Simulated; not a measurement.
Formation energies at 0 K from DFT-PBE with PAW potentials, against the elements in the same set-up, with no fitted corrections:

```csv
phase,ΔH_f (eV/atom)
"Cd3Pt, I4/mmm (Cd on 4d, Cd on 2b, Pt on 2a)",-0.199
"CdPt, L1₀ or tetragonal B2",-0.324
```

Is CdPt3, Cmmm (Cd on 2a, Pt on 2b, Pt on 4f) stable against these phases and the elements? Estimate its formation energy too.

Its ΔH_f is -0.195 eV/atom. The lowest competing mixture is 0.50 CdPt + 0.50 Pt (fractions of atoms) at -0.162 eV/atom, so it lies 33 meV/atom below it and is stable within this set. The full set behind this holds at least three quarters of the ordered compounds of these elements in the selection from the Crystallography Open Database that was checked; others could change the result.

Standing as an ambient phase not checked: CdPt3, Cmmm (Cd on 2a, Pt on 2b, Pt on 4f); Cd3Pt, I4/mmm (Cd on 4d, Cd on 2b, Pt on 2a); CdPt, L1₀ or tetragonal B2. All cells were relaxed under the symmetry of their starts (and spin orders); stability against distortions was not tested throughout. Rows with no word on spin ran without spin polarisation. Scalar-relativistic: spin–orbit coupling is off unless named, which matters more the heavier the elements.

Potentials: the later of the program's two PAW sets.

Formation energies count from the lowest solids of the elements computed at the same level, not from gases.
